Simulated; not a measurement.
A run. Input:

Input:
```yaml
crystal:
  lattice:
    - [3.24, 0.0, 0.0]
    - [0.0, 3.24, 0.0]
    - [0.0, 0.0, 6.42]
  atoms:
    - { symbol: Si, position: [0.0, 0.0, 0.25] }
    - { symbol: Si, position: [0.0, 0.0, 0.75] }
    - { symbol: C, position: [0.0, 0.5, 0.104361] }
    - { symbol: C, position: [0.5, 0.0, 0.604361] }
    - { symbol: C, position: [0.0, 0.5, 0.895639] }
    - { symbol: C, position: [0.5, 0.0, 0.395639] }
kpoints:
  mp_grid: { grid: [7, 7, 4] }
basis: { xc_grid: 2 }
hamiltonian:
  xc: pbesol
  pseudopotentials: { paw: { folder: ./paw }, kind: paw }
scf:
  occupations: { method: gaussian, width: 0.05 }
relax:
  f_tol: 0.02
  max_steps: 150
  cell: {}
output: { eigenvalues: true }
```

Output (shortened):

```
Pseudopotential: Si, paw, valence charge 4
Pseudopotential: C, paw, valence charge 4
Functional definition: PBEsol
Crystal: 6 atoms, lattice volume = 67.395 Å³
Basis set: ecut = 420 eV, 1341 PW (Γ), exchange–correlation on 48×48×90 points (8 copies of the dense FFT grid, shifted against one another)
Bands: 18, of which v1, the nominal top of the filled ones, is band 12 counted from 1 (11 counted from 0)
Symmetry: 16 space group operations
Space group: P42/mmc (ITA 131), of the structure as read, at distance tolerance 4.1e-5 Å
k-points: 30 of 196
SCF 1 converged in 7 iterations: F = -2226.736904 eV  dr2 = 5.54e-9
relax step   1: F+E_penalty+E_count = -2226.73690366 eV  Δ(F+E_penalty+E_count) = +0.000e0 eV  max|allowed force component| = 5.453e-1 eV/Å  Δτ_max = 0.0000 Å  P = +8.815 GPa  Ω = 67.395 Å³  (7 SCF iters, dr2 threshold 1.00e-7 eV, accepted)
Crystal: 6 atoms, lattice volume = 68.287 Å³
Basis set: ecut = 420 eV, 1367 PW (Γ), exchange–correlation on 48×48×90 points (8 copies of the dense FFT grid, shifted against one another)
SCF 2 converged in 6 iterations: F = -2227.130914 eV  dr2 = 2.63e-9
relax step   2: F+E_penalty+E_count = -2227.13091438 eV  Δ(F+E_penalty+E_count) = -3.940e-1 eV  max|allowed force component| = 9.407e-2 eV/Å  Δτ_max = 0.0218 Å  P = +1.965 GPa  Ω = 68.287 Å³  energy of the carried Pulay correction = -9.842e-4 eV  (6 SCF …
Crystal: 6 atoms, lattice volume = 68.415 Å³
Basis set: ecut = 420 eV, 1359 PW (Γ), exchange–correlation on 48×48×90 points (8 copies of the dense FFT grid, shifted against one another)
SCF 3 converged in 6 iterations: F = -2227.168512 eV  dr2 = 4.12e-10
relax step   3: F+E_penalty+E_count = -2227.16851228 eV  Δ(F+E_penalty+E_count) = -3.760e-2 eV  max|allowed force component| = 6.853e-2 eV/Å  Δτ_max = 0.0107 Å  P = +0.051 GPa  Ω = 68.415 Å³  energy of the carried Pulay correction = -1.124e-3 eV  (6 SCF …
Crystal: 6 atoms, lattice volume = 68.468 Å³
SCF 4 converged in 6 iterations: F = -2227.168548 eV  dr2 = 6.69e-13
relax step   4: F+E_penalty+E_count = -2227.16854806 eV  Δ(F+E_penalty+E_count) = -3.578e-5 eV  max|allowed force component| = 3.734e-2 eV/Å  Δτ_max = 0.0002 Å  P = -0.035 GPa  Ω = 68.468 Å³  energy of the carried Pulay correction = -1.182e-3 eV  (6 SCF …
Crystal: 6 atoms, lattice volume = 68.474 Å³
SCF 5 converged in 6 iterations: F = -2227.168570 eV  dr2 = 1.64e-13
relax step   5: F+E_penalty+E_count = -2227.16856963 eV  Δ(F+E_penalty+E_count) = -2.157e-5 eV  max|allowed force component| = 9.108e-4 eV/Å  Δτ_max = 0.0003 Å  P = -0.007 GPa  Ω = 68.474 Å³  energy of the carried Pulay correction = -1.189e-3 eV  (6 SCF …
Crystal: 6 atoms, lattice volume = 68.474 Å³
Basis set: ecut = 420 eV, 1359 PW (Γ), exchange–correlation on 48×48×96 points (8 copies of the dense FFT grid, shifted against one another)
SCF 6 converged in 6 iterations: F = -2227.172502 eV  dr2 = 4.76e-14
relax step   6: F+E_penalty+E_count = -2227.17250194 eV  Δ(F+E_penalty+E_count) = -3.932e-3 eV  max|allowed force component| = 5.609e-3 eV/Å  Δτ_max = 0.0000 Å  P = +0.069 GPa  Ω = 68.474 Å³  stress off target by 2.14e-1 GPa  SCF on the basis re-selected at …
Crystal: 6 atoms, lattice volume = 68.489 Å³
SCF 7 converged in 6 iterations: F = -2227.172518 eV  dr2 = 3.55e-13
relax step   7: F+E_penalty+E_count = -2227.17251826 eV  Δ(F+E_penalty+E_count) = -1.632e-5 eV  max|allowed force component| = 1.444e-4 eV/Å  Δτ_max = 0.0003 Å  P = -0.003 GPa  Ω = 68.489 Å³  energy of the carried Pulay correction = -1.142e-5 eV  (6 SCF …
Crystal: 6 atoms, lattice volume = 68.489 Å³
SCF 8 converged in 8 iterations: F = -2227.172516 eV  dr2 = 6.59e-14
relax step   8: F+E_penalty+E_count = -2227.17251557 eV  Δ(F+E_penalty+E_count) = +2.688e-6 eV  max|allowed force component| = 1.174e-4 eV/Å  Δτ_max = 0.0000 Å  P = -0.003 GPa  Ω = 68.489 Å³  stress off target by 8.64e-3 GPa  SCF on the basis re-selected at …
SCF converged after 8 iterations
Stability not checked: this state was not tested for a lower state beside it, because too few of the mixer's solves of this state at the end of the SCF gave a …
Free energy (F): -2227.172516 eV
Harris-Foulkes:  -2227.172516 eV  (|F-HF|=9.09e-13)
Internal energy: -2227.170312 eV  (E = F + TS)
E sigma→0 (E₀):  -2227.171414 eV
Entropy (-TS):   -0.002204 eV (-0.367 meV/atom)
Fermi energy:    7.176129 eV
--- Per-component energies (eV) ---
  E_band       = 8.282677
  E_kinetic    = 431.426517
  E_local      = -521.371798  (includes V_loc(G=0)·N_el)
  E_nonlocal   = 140.704631
  E_hartree    = 158.985095
  E_xc         = -298.409250
  E_vxc        = -326.329900  (∫ρ·V_xc dr)
  E_paw        = -1379.684175  (= ΣΔE_a)
  E_vpaw       = -34.117095  (= ΣTr[D̂ρ^β])
  E_aug_tail   = 0.000134  (compensation charges beyond the density's cutoff)
  E_ewald      = -758.968989
  E_core_change = 0.147523  (= ΣΔE_core)
  E_smearing   = -0.002204  (= −TS)
  E_closure    = 0.000000  (closes the sum)
  Σ components = -2227.172516   (vs F -2227.172516, Δ=0.00e0)
--- Forces (eV/Å), atoms counted from 1 ---
  atom   1  Si     0.00000000     0.00000000     0.00000000
  atom   2  Si     0.00000000     0.00000000     0.00000000
  atom   3  C      0.00000000     0.00000000    -0.00011741
  atom   4  C      0.00000000     0.00000000    -0.00011741
  atom   5  C      0.00000000     0.00000000     0.00011741
  atom   6  C      0.00000000     0.00000000     0.00011741
  max |Σ_I F_I| component: 6.94e-18 eV/Å
--- Stress (GPa, compression-positive) ---
       -0.000194       0.000000       0.000000
        0.000000      -0.000194       0.000000
        0.000000       0.000000      -0.008636
  P = ⅓ Tr σ = -0.0030 GPa (-0.030 kbar)
--- Band table (eV; the first three rows and the last of 30) ---
  k-point 0: bands = ["-8.8459", "-7.2919", "-5.4866", "-0.8368", "0.1792", "2.8275", "2.8275", "4.1813", "5.3492", "5.3492", "6.2173", "6.2173", "8.4426", "10.6257", "11.0474", "11.0474", "11.1915", "14.0808"]
  k-point 1: bands = ["-8.7076", "-7.7095", "-4.8324", "-2.0418", "1.3668", "2.8909", "2.8909", "3.8018", "4.8583", "4.8583", "6.9077", "6.9077", "8.5639", "9.7959", "10.5213", "10.5213", "12.0600", "13.8106"]
  k-point 2: bands = ["-8.3059", "-8.3059", "-3.5415", "-3.5415", "2.7741", "2.7741", "2.9660", "2.9660", "4.5462", "4.5462", "7.5110", "7.5110", "9.0032", "9.0032", "9.9329", "9.9329", "13.0194", "13.0194"]
  k-point 29: bands = ["-6.4578", "-6.4578", "-1.8724", "-1.8724", "-0.6635", "-0.6635", "1.7435", "1.7435", "3.0031", "3.0031", "3.9219", "3.9219", "8.5592", "8.5592", "10.0973", "10.0973", "14.0245", "14.0245"]
--- Relaxed structure (6 steps of the walk, 6 accepted, 2 SCFs on fresh bases) ---
  F+E_penalty+E_count = -2227.17251557 eV   max|allowed force component| = 1.174e-4 eV/Å   (the final SCF, on the basis selected at the relaxed cell)
  cell:  # Å, volume = 68.4886 Å³
    - [3.1573569415254155, 0.0, 0.0]
    - [0.0, 3.1573569415254155, 0.0]
    - [0.0, 0.0, 6.870229114612683]
  atoms:
    - { symbol: Si, position: [0.0, 0.0, 0.24999999999999997] }
    - { symbol: Si, position: [0.0, 0.0, 0.7499999999999999] }
    - { symbol: C, position: [0.0, 0.49999999999999994, 0.09915893289083721] }
    - { symbol: C, position: [0.49999999999999994, 0.0, 0.5991589328908371] }
    - { symbol: C, position: [0.0, 0.49999999999999994, 0.9008410671091627] }
    - { symbol: C, position: [0.49999999999999994, 0.0, 0.4008410671091628] }
```

Cost: about 21 core-seconds (a rough figure) on shared cores.

Space group P4_2/mmc. The start of the workflow was typed in or built on a structure type; neither database checked (COD, Materials Project) lists it. Whether it is the stable phase at ambient conditions was not checked. The PBEsol relaxation kept the symmetry of its start; its stability against distortions is not shown here. Its formation energy is positive at this level, so the cell may be metastable or incomplete.

Potentials: the earlier of the program's two PAW sets. The files were generated under PBE; for other functionals the program regenerates the frozen cores, and for LDA and PBEsol the local potential too.

The program is a plane-wave DFT code.
